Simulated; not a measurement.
Li2La2Ge3: Quadrupolar parameters

The cell is a measured structure from the Crystallography Open Database (COD), its atoms then relaxed with PBE in this cell.

Space group Cmcm (No. 63); a = 4.5311, b = 19.0010, c = 7.0080 Å.

| site | Wyckoff | site symmetry | x | y | z |
| --- | --- | --- | --- | --- | --- |
| Li | 8f | m.. | 0.5000 | 0.6895 | 0.5625 |
| La5 | 4c | m2m | 0.5000 | 0.9485 | 0.2500 |
| La7 | 4c | m2m | 0.5000 | 0.1595 | 0.2500 |
| Ge9 | 8f | m.. | 0.5000 | 0.5613 | 0.0688 |
| Ge13 | 4c | m2m | 0.5000 | 0.7798 | 0.2500 |

One atom of each set is listed; the run and its k-mesh use a cell of 14 atoms with edges of 9.77, 9.77, 7.01 Å.

The numbers come from a DFT calculation (r2SCAN, plane waves and PAW, scalar-relativistic, 500 eV cutoff, Γ-centred 8×8×5 k-points, Fermi–Dirac smearing 0.05 eV).

V_zz is the principal component of the electric field gradient with the largest magnitude, η = (V_xx − V_yy)/V_zz and C_Q = eQV_zz/h.

6Li: I = 1, Q = -0.8080 mb; ¹³⁹La: I = 7/2, Q = 206.0 mb; ⁷³Ge: I = 9/2, Q = -196.0 mb. Q values from Pyykkö, Mol. Phys. 116, 1328 (2018).

Question: Give the quadrupolar parameters of the distinct sites.

Answer: 

```csv
site,atoms,first shell,"V_xx, V_yy, V_zz (10²¹ V/m²)",η,C_Q (MHz)
Li,4,"4 Ge at 2.60–2.78 Å, 1 Li at 2.63 Å","0.011, 0.052, -0.063",0.65,0.001
La5,2,"9 Ge at 3.19–3.37 Å, 4 Li at 3.71 Å, 5 La at 4.01–4.06 Å; also 2 La at 4.53 Å","-1.19, -3.44, 4.63",0.49,23.1
La7,2,"6 Li at 3.15–3.20 Å, 6 Ge at 3.20–3.22 Å; also 2 Ge at 3.69 Å","-3.03, -4.59, 7.62",0.21,38.0
Ge9,4,"2 Ge at 2.52–2.54 Å, 1 Li at 2.60 Å; also 4 La at 3.19–3.20 Å","1.30, 8.44, -9.74",0.73,46.2
Ge13,2,6 Li at 2.68–2.78 Å,"-3.23, -3.46, 6.68",0.03,-31.7
```

At Ge9 V_zz stands upright on the plane through its three neighbours (within 1°).

With no gap above 0.1 eV, as in a metal, the gradients can converge slowly in k. Without spin–orbit coupling (the program notes it for La) the gradients can shift by some per cent, and by up to a factor of two, as the program warns. With these PAW files V_zz is typically within 2 to 3 % of all-electron values, but misses above 10 % occur on Li.

Time and hardware: the run behind this (14 atoms in its input) took 5.1 min of wall time on one thread of Arm Neoverse V2, with a peak memory of 2 GiB. Launch command: `dft run input.yaml --threads 1 --pin off --max-ram 3072MiB --backend cpu --events-out ev --progress --plain --runs-dir out`. The host was shared with other jobs. The program was a development build.
